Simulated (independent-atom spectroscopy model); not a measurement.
Mg₂Pd: X-ray fluorescence

Material: Mg₂Pd, density 4.743 g/cm³ (from a DFT-relaxed cell). Calculated with the Sherman equation for a thick sample under monochromatic light: primary fluorescence only, ideal detector. Only a fixed set of main lines is modelled (Kα, Kβ; from Sc Lℓ, Lη, Lα, Lβ1-4,6,15, Lγ1-3; from Gd Mα and Mβ, which are rough), and Siegbahn partners within 80 eV are merged at their weighted mean. Lines under 1 keV or 0.3 % are left out.

Conditions: 59.54 keV photons, incidence 30°, take-off 60° from the surface.

```csv
energy (keV),assignment,relative intensity,depth (μm)
21.020,Pd Kα2,52.2,100
21.177,Pd Kα1,100.0,100
23.809,"Pd Kβ1,3",32.4,130
24.299,Pd Kβ2,5.6,130
```

The depth is the 1/e sampling depth of each line in this geometry.

No peak is listed for Mg: its lines are not excited, lie outside the range or fall under the cut.
